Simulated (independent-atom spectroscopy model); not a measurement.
X-ray reflectivity of Si / Al / CuO / SiO₂

Calculated: specular X-ray reflectivity by Parratt recursion with Névot-Croce roughness and Henke factors; no beam divergence or background; θ is the grazing angle of incidence, not 2θ. Photon energy 8047.8 eV; layers from the top.

```tsv
layer	density (g/cm³)	thickness (nm)	roughness of its top (nm)
Si	2.19	2.32	0.55
Al	2.54	30.5	0.67
CuO	6.14	10.7	0.52
SiO₂	2.2	substrate	0.4
```

(θ (°), log₁₀ R): (0.070, -0.01), (0.090, -0.01), (0.110, -0.01), (0.130, -0.01), (0.150, -0.02), (0.170, -0.02), (0.190, -0.03), (0.210, -0.04), (0.230, -0.07), (0.250, -0.43), (0.270, -0.19), (0.290, -0.18), (0.310, -0.38), (0.330, -0.49), (0.350, -0.41), (0.370, -0.51), (0.390, -0.84), (0.410, -1.19), (0.430, -1.15), (0.450, -1.21), (0.470, -1.59), (0.490, -2.59), (0.510, -3.12), (0.530, -2.65), (0.550, -3.45), (0.570, -2.87), (0.590, -2.20), (0.610, -2.06), (0.630, -2.21), (0.650, -2.55), (0.670, -2.46), (0.690, -2.19), (0.710, -2.13), (0.730, -2.31), (0.750, -2.71), (0.770, -3.00), (0.790, -2.80), (0.810, -2.74), (0.830, -2.97), (0.850, -3.63), (0.870, -4.80), (0.890, -3.80), (0.910, -3.86), (0.930, -5.24), (0.950, -3.80), (0.970, -3.24), (0.990, -3.08), (1.010, -3.19), (1.030, -3.49), (1.050, -3.50)

The reflectivity stays below one half from 0.31° on. Away from its ends the grid shows 9 minima deeper than 0.02 in log₁₀ R, and log₁₀ R is -3.5 at 1.05°.
